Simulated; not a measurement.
An input (plane waves, PAW) for RaS in the zincblende structure that has something wrong with it:

```yaml
crystal:
  lattice:
    - [0.0, 3.6220704757, 3.6220704757]
    - [3.6220704757, 0.0, 3.6220704757]
    - [3.6220704757, 3.6220704757, 0.0]
  atoms:
    - { symbol: Ra, position: [0.0, 0.0, 0.0] }
    - { symbol: S, position: [0.25, 0.25, 0.25] }
basis:
  ecutwfc: 600
  ecutrho_ratio: 5
kpoints:
  mp_grid: { grid: [1, 1, 1] }
hamiltonian:
  xc: r2scan
scf:
  occupations: { method: gaussian, width: 0.05 }
  max_iter: 75
output:
  forces: true
  stress: true
```

Launched as:
```sh
dft run input.yaml --threads 2 --pin off --max-ram 3072MiB --backend cpu --events-out ev --progress --plain --runs-dir out
```

What the program printed:

```
SCF iter   1: F=—  HF=-16278.435443 eV  |F-HF|=—  |Δ(HF+E_count)|=         —  Δρ=2.50e-2  dr2=1.37e0  dr2_τ=6.37e-3
SCF iter   2: F=—  HF=-16278.190490 eV  |F-HF|=—  |Δ(HF+E_count)|=   2.45e-1  Δρ=1.17e-2  dr2=2.13e-1  dr2_τ=3.51e-3
SCF iter   3: F=—  HF=-16278.282674 eV  |F-HF|=—  |Δ(HF+E_count)|=   9.22e-2  Δρ=2.51e-3  dr2=6.22e-3  dr2_τ=2.57e-4
SCF iter   4: F=—  HF=-16278.290972 eV  |F-HF|=—  |Δ(HF+E_count)|=   8.30e-3  Δρ=5.83e-4  dr2=2.44e-4  dr2_τ=1.50e-5
SCF iter   5: F=—  HF=-16278.291203 eV  |F-HF|=—  |Δ(HF+E_count)|=   2.31e-4  Δρ=2.25e-4  dr2=8.58e-5  dr2_τ=5.54e-6
SCF iter   6: F=—  HF=-16278.291183 eV  |F-HF|=—  |Δ(HF+E_count)|=   1.99e-5  Δρ=4.29e-5  dr2=1.37e-6  dr2_τ=6.84e-8
SCF iter   7: F=-16278.291184 eV  HF=-16278.291184 eV  |F-HF|=5.59e-9  |Δ(HF+E_count)|=   1.07e-6  Δρ=6.01e-6  dr2=6.58e-8  dr2_τ=2.45e-9
```

```
SCF 1 converged in 7 iterations: F = -16278.291184 eV  dr2 = 6.58e-8
SCF converged after 7 iterations
Free energy (F): -16278.291184 eV
E sigma→0 (E₀):  -16278.291184 eV
Fermi energy:    5.117481 eV
--- Forces (eV/Å), atoms counted from 1 ---
  atom   1  Ra     0.00000000     0.00000000     0.00000000
  atom   2  S      0.00000000     0.00000000     0.00000000
--- Stress (GPa, compression-positive) ---
       -6.648879       0.000000       0.000000
        0.000000      -6.648879       0.000000
        0.000000       0.000000      -6.648879
  P = ⅓ Tr σ = -6.6489 GPa (-66.489 kbar)
```

What is wrong with it?

One k-point for a small cell. Against the sound input: kpoints.mp_grid.grid: [6, 6, 6] → [1, 1, 1] (the cap on iterations is only a precaution).

The run converged all the same; its pressure of -7 GPa shows the fault against the sound run's. Its energy lies -537 meV/atom from the sound one. Cost: 2 s on 2 threads of Arm Neoverse V2 (shared host), peak memory 0.87 GiB. The run before the change (r²SCAN, 600 eV, 6×6×6 mesh) gave:

| run | P (GPa) | gap on the mesh (eV) | cell moment (μB) | largest force component (eV/Å) |
| --- | --- | --- | --- | --- |
| sound | 0.0 | 2.48 | – | 0.000 |
| spoiled | -6.6 | 3.49 | – | 0.000 |

This is a trial structure: the heavier alkaline earths' oxides and chalcogenides take the rock-salt structure.

Of that run: Kohn–Sham gaps of semilocal functionals lie under measured ones, often by a third or more.
